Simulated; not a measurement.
Cu$_{3}$Au (Cu3Au type)

```xyz
4
Lattice="3.7348 0.0000 0.0000 0.0000 3.7348 0.0000 0.0000 0.0000 3.7348" Properties=species:S:1:pos:R:3 pbc="T T T"
Cu     0.0000     1.8674     1.8674
Cu     1.8674     0.0000     1.8674
Cu     1.8674     1.8674     0.0000
Au     0.0000     0.0000     0.0000
```

The slice is a {100} plane (indices of the conventional cell) through the point (0.500, 0.500, 0.000) (fractional), spanned by u = [100] and v = [010] in vectors of this cell: u (3.73 Å) and v (3.73 Å, at 90° to u). It covers one period; positions are fractions (u, v).

Level of theory: r2SCAN (plane waves to 500 eV, PAW, scalar-relativistic). k mesh 13×13×13. Near the nuclei the fields are pseudised (PAW); where an atom keeps semicore shells as valence, they peak there. Cu3Au is run without spin polarisation. Cu3Au was relaxed with its symmetry unable to fall. Spin-orbit coupling is left out, though Au is heavy.

Three fields on this plane, each scaled to ten steps between its own extremes (0 low, 9 high; the total valence density on a logarithmic scale, the potential cut 8 eV below its top; x marks points blanked near nuclei; v = 0 in the bottom row):

Map A
```
|xxxxxxx57899999875xxxxxx|
|xxxxxxx57889998875xxxxxx|
|xxxxxx3577777777753xxxxx|
|xxxxxx4566555556654xxxxx|
|xxxxx455431000134554xxxx|
|xxx3454300xxxxx0034543xx|
|45555530xxxxxxxxx0355555|
|7777640xxxxxxxxxxx046777|
|8887630xxxxxxxxxxx036788|
|998751xxxxxxxxxxxxx15789|
|999750xxxxxxxxxxxxx05799|
|999750xxxxxxxxxxxxx05799|
|999750xxxxxxxxxxxxx05799|
|998751xxxxxxxxxxxxx15789|
|8887630xxxxxxxxxxx036788|
|7777640xxxxxxxxxxx046777|
|45555530xxxxxxxxx0355555|
|xxx3454300xxxxx0034543xx|
|xxxxx455431000134554xxxx|
|xxxxxx4566555556654xxxxx|
|xxxxxx3577777777753xxxxx|
|xxxxxxx57889998875xxxxxx|
|xxxxxxx57899999875xxxxxx|
|xxxxxxx47899999874xxxxxx|
```

Map B
```
|xxxxxxx42100000124xxxxxx|
|xxxxxxx42111111124xxxxxx|
|xxxxxx5433333333345xxxxx|
|xxxxxx5444455544445xxxxx|
|xxxxx555677888776555xxxx|
|xxx5555689xxxxx9865555xx|
|44444568xxxxxxxxx8654444|
|2223468xxxxxxxxxxx864322|
|1113479xxxxxxxxxxx974311|
|001347xxxxxxxxxxxxx74310|
|001358xxxxxxxxxxxxx85310|
|001358xxxxxxxxxxxxx85310|
|001358xxxxxxxxxxxxx85310|
|001347xxxxxxxxxxxxx74310|
|1113479xxxxxxxxxxx974311|
|2223468xxxxxxxxxxx864322|
|44444568xxxxxxxxx8654444|
|xxx5555689xxxxx9865555xx|
|xxxxx555677888776555xxxx|
|xxxxxx5444455544445xxxxx|
|xxxxxx5433333333345xxxxx|
|xxxxxxx42111111124xxxxxx|
|xxxxxxx42100000124xxxxxx|
|xxxxxxx42100000124xxxxxx|
```

Map C
```
|xxxxxxx01222222210xxxxxx|
|xxxxxxx02333333320xxxxxx|
|xxxxxx0245554555420xxxxx|
|xxxxxx1466666666641xxxxx|
|xxxxx146777888777641xxxx|
|xxx0146789xxxxx9876410xx|
|00024678xxxxxxxxx8764200|
|1124678xxxxxxxxxxx876421|
|2235679xxxxxxxxxxx976532|
|223567xxxxxxxxxxxxx76532|
|223568xxxxxxxxxxxxx86532|
|223468xxxxxxxxxxxxx86432|
|223568xxxxxxxxxxxxx86532|
|223567xxxxxxxxxxxxx76532|
|2235679xxxxxxxxxxx976532|
|1124678xxxxxxxxxxx876421|
|00024678xxxxxxxxx8764200|
|xxx0146789xxxxx9876410xx|
|xxxxx146777888777641xxxx|
|xxxxxx1466666666641xxxxx|
|xxxxxx0245554555420xxxxx|
|xxxxxxx02333333320xxxxxx|
|xxxxxxx01222222210xxxxxx|
|xxxxxxx01222222210xxxxxx|
```

Q: Assign the maps to these fields: electron localisation function (ELF); valence electron density; electrostatic potential energy of an electron, from the cell's mean.

A: A is the electrostatic potential energy of an electron, from the cell's mean; B is the valence electron density; C is the electron localisation function (ELF).
